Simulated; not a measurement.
CaSi$_{2}$:
```
CaSi2
1.0
    1.93848     1.11918    10.12782
   -1.93848     1.11918    10.12782
    0.00000    -2.23837    10.12782
Ca Si
2 4
Direct
  0.91981   0.91981   0.91981
  0.08019   0.08019   0.08019
  0.65301   0.65301   0.65301
  0.34699   0.34699   0.34699
  0.18260   0.18260   0.18260
  0.81740   0.81740   0.81740
```

Relaxed with PBE. Special points in fractions of this cell's reciprocal vectors: Γ (0.000, 0.000, 0.000); T (0.500, 0.500, 0.500); H2 (0.825, 0.175, 0.500); H0 (0.500, -0.175, 0.175); L (0.500, 0.000, 0.000); S0 (0.337, -0.337, 0.000); S2 (0.663, 0.000, 0.337); F (0.500, 0.000, 0.500).

**Question.** List the band energies nearest the Fermi level at these points for PBE (plane waves, PAW).

**Answer.** In eV from the Fermi level; about four levels below and three above (degenerate sets whole), none deeper than 8.9 eV; points with the same levels are listed once.

| k | below | above |
|---|---|---|
| Γ | -1.63 -1.63 -0.89 -0.89 | 0.79 1.11 1.11 |
| T | -0.93 -0.93 -0.68 -0.66 | 1.20 1.21 1.30 1.30 |
| H2 | -2.53 -2.42 -2.07 -2.00 | 0.35 1.39 1.99 |
| L | -2.37 -1.80 -1.60 -0.24 | 0.40 0.65 2.14 |
| S0 | -2.51 -2.45 -2.04 -2.02 | 0.34 1.41 1.94 |
| F | -2.35 -2.09 -1.78 -0.37 | 0.47 1.63 2.01 2.01 |

Space group R-3m. The workflow started from a Materials Project entry (that database holds measured and hypothetical structures alike); the Crystallography Open Database copy checked does not list it. COD files the formula under space group No. 164, so this cell is another polymorph or a model. Whether it is the stable phase at ambient conditions was not checked. The PBE relaxation kept the symmetry of its start; whether a distortion lowers the energy is not shown.

Potentials: the later of the program's two PAW sets.
